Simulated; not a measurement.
Consider the following.

Ti2N:
```yaml
crystal:
  lattice:
    - [4.93537, 0.00000, 0.00000]
    - [0.00000, 4.93537, 0.00000]
    - [0.00000, 0.00000, 3.02345]
  atoms:
    - { symbol: Ti, position: [0.79700, 0.20300, 0.50000] }
    - { symbol: Ti, position: [0.20300, 0.79700, 0.50000] }
    - { symbol: Ti, position: [0.29700, 0.29700, 0.00000] }
    - { symbol: Ti, position: [0.70300, 0.70300, 0.00000] }
    - { symbol: N, position: [0.50000, 0.50000, 0.50000] }
    - { symbol: N, position: [0.00000, 0.00000, 0.00000] }
```

This is the r²SCAN-relaxed structure.

Question: All from plane-wave PAW r²SCAN, unless another level is named. Estimate the electronic character.

Answer: metallic (no gap).

Question: Next, the density of states at the Fermi level?

Answer: 0.47 states/eV per atom (mean over ±0.08 eV).

Question: What about the formation energy from the elements (no fitted shifts)?

Answer: -1.45 eV/atom.

Space group P4_2/mnm (anti-rutile). The first step of the workflow began from a Materials Project structure, measured or hypothetical; the Crystallography Open Database files this formula in space group No. 136, but the cells were not matched. Whether it is the stable phase at ambient conditions was not checked. The r²SCAN relaxation kept the symmetry of its start; whether a distortion lowers the energy is not shown. The run is not spin-polarised. The references are the lowest solids computed at this level, not always the standard phases (solids in place of the gases).

Potentials: the earlier of the program's two PAW sets.
